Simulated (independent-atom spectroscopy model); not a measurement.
**Angle-resolved photoemission from 1.4 nm C on InP**

Calculated: angle-resolved photoelectron peak ratio of a uniform film on a substrate, with effective attenuation lengths from TPP-2M inelastic mean free paths (nominal band gaps) corrected for elastic scattering by the single-scattering albedo, Dirac-Hartree-Slater cross sections, magic-angle geometry in the dipole approximation. Angles are from the surface normal. Film C (2.05 g/cm³) on InP (4.81 g/cm³), photon energy 1253.6 eV, peaks C 1s (film) and In 3d5/2 (substrate).

Attenuation lengths: 2.41 nm for the film peak in the film, 2.08 nm for the substrate peak in the film and 1.61 nm in the substrate.

The ratio is R = R∞·[1 − exp(−d/(L_f cos θ))]/exp(−d/(L_s cos θ)), with L_f and L_s the first two lengths and R∞ = 0.5934 the ratio of the bulk signals, which holds the third.

| emission angle (°) | film/substrate ratio |
| --- | --- |
| 0 | 0.513 |
| 10 | 0.524 |
| 20 | 0.560 |
| 30 | 0.631 |
| 40 | 0.760 |
| 45 | 0.862 |
| 50 | 1.01 |
| 55 | 1.22 |
